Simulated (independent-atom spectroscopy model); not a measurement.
## TbC₂: electron backscattering and penetration

Material: TbC₂, density 7.237 g/cm³ (from a cell in the Crystallography Open Database). Monte Carlo simulation with 6000 electron tracks, free-atom Dirac elastic cross sections and the Joy-Luo stopping power; no straggling, secondaries or channelling.

Beam tilt 0° from the normal.

```
beam (keV)  backscatter coefficient  mean exit energy / beam energy  depth holding 99 % of tracks (nm)  median deposition depth (nm)  radius holding 90 % of exits (nm)
         5                     0.38                            0.72                                150                            46                                 74
         7                     0.38                            0.74                                250                            76                                130
        25                     0.40                            0.75                               1900                           560                                990
```

Run: 1.2 s of CPU time on 1 thread of Intel(R) Xeon(R) Processor @ 2.60GHz (shared host), peak memory 0.87 GiB.
